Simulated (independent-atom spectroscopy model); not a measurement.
**Mn₆Ni₁₆P₇: ion backscattering**

Material: Mn₆Ni₁₆P₇, density 7.472 g/cm³ (from a DFT-relaxed cell). Calculated for a thin film: kinematic factor at the mean atomic weight, Rutherford cross section in the laboratory frame with L'Ecuyer screening, area = atoms × cross section. Energy loss, isotope splitting and nuclear resonances are left out, resolution is ideal, and atoms about as light as the ion give no peak.

Conditions: 1.5 MeV ⁴He ions, scattering angle 160°.

```
energy (keV)  assignment  relative intensity  kinematic factor  cross section (b/sr)
         906           P                12.3            0.6040                 0.532
        1130          Mn                29.9            0.7534                  1.51
        1151          Ni               100.0            0.7672                  1.89
```

Question: How do the shares of the listed intensity compare with the atomic fractions?

Answer: Ni: 70.3 % of the intensity, 55.2 % of the atoms; Mn: 21.0 % of the intensity, 20.7 % of the atoms; P: 8.7 % of the intensity, 24.1 % of the atoms. The Rutherford cross section grows roughly as Z².
